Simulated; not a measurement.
BaZrO₃ (cubic perovskite), relaxed and computed with several functionals (plane waves, PAW).

```csv
functional,a (Å),gap (eV),ΔH_f (eV/atom),B₀ by P(V) fit (GPa)
PBE,4.227,3.18,-3.27,149
r²SCAN,4.205,3.73,-3.57,163
LDA,4.147,3.20,-3.48,175
```

Unstable at this level: BaZrO3, cubic perovskite with LDA. All cells were relaxed under the symmetry of their starts (and spin orders); stability against distortions was not tested throughout. Rows with no word on spin ran without spin polarisation. Scalar-relativistic: spin–orbit coupling is off unless named, which matters more the heavier the elements.

Potentials: the later of the program's two PAW sets.

The program is a plane-wave DFT code.

Formation energies count from the lowest solids of the elements computed at the same level, not from gases.
